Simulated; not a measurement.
Given:

BeSe:
Space group F-43m (No. 216); a = b = c = 5.1618 Å, α = β = γ = 90.00°

```csv
atom,site,symmetry,x,y,z
Se,4c,-43m,0.2500,0.2500,0.2500
Be,4a,-43m,0.0000,0.0000,0.0000
```
(The calculation used a cell of 2 atoms; values per cell refer to that cell.)

This is the r²SCAN-relaxed structure.

Question: All from r²SCAN in a plane-wave PAW code, unless another level is named. Estimate the electron effective mass.

Answer: 0.27, 0.27, 0.84 mₑ (principal values).

Question: Predict the hole effective mass, band 2 of 3 at the edge.

Answer: 0.48 along [100], 0.48 along [110], 1.1 along [111] (mₑ).

Question: Give the smallest direct gap on the standard path.

Answer: 5.04 eV.

Question: Predict the weight of the conduction-edge state by species (Voronoi cells).

Answer: Be 64 %, Se 36 %.

Symmetry was held in the r²SCAN relaxation; phonons on a q-mesh show no instability. Scalar-relativistic: spin–orbit coupling is off unless named, which matters more the heavier the elements.

Potentials: the later of the program's two PAW sets.
